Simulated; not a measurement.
**NbPd₃, a database entry at a rescaled volume**

```
Nb Pd
1.0
     0.00000    3.93759    0.00000
     3.93759    0.00000    0.00000
     1.96880    1.96880   -3.99977
Nb Pd
1 3
Direct
  0.00000 0.00000 0.00000
  0.75000 0.25000 0.50000
  0.25000 0.75000 0.50000
  0.50000 0.50000 0.00000
```

Level: PBE, no spin polarisation; 420 eV; 10×10×10 Γ-centred mesh; fermi-dirac occupations (width 0.1 eV); the program, fixed geometry.

(1) What happens at the Fermi level?

(2) How is the charge shared?

(3) Is it stable against the elements?

(4) What do density and ELF say about some of the short contacts?

Origin: a database entry at a rescaled volume.

## Answers

(1) It is a metal, with about 2 states/eV a cell as the mean within 0.25 eV of the Fermi level, mostly Nb d (56 %) and Pd d (27 %).

(2) Bader charges in e: Nb +1.40, Pd -0.47. In the mean Nb gives up most and Pd takes most.

(3) -0.43 eV an atom against the elements' usual phases (free molecules for gases, crystals otherwise, with no correction for O₂ or N₂), so it is bound against them; other compounds may still compete. Relaxing would lower it.

(4) Nb–Pd at 2.78 Å: least valence density 0.29 e/Å³ and ELF 0.20 there. Pd–Pd at 2.78 Å: least valence density 0.30 e/Å³ and ELF 0.23 there. Both are smooth PAW fields, read partly inside the augmentation spheres.

Run time: the run behind this (4 atoms in its input) took 42 s on one thread (processor not recorded). The program was a development build.
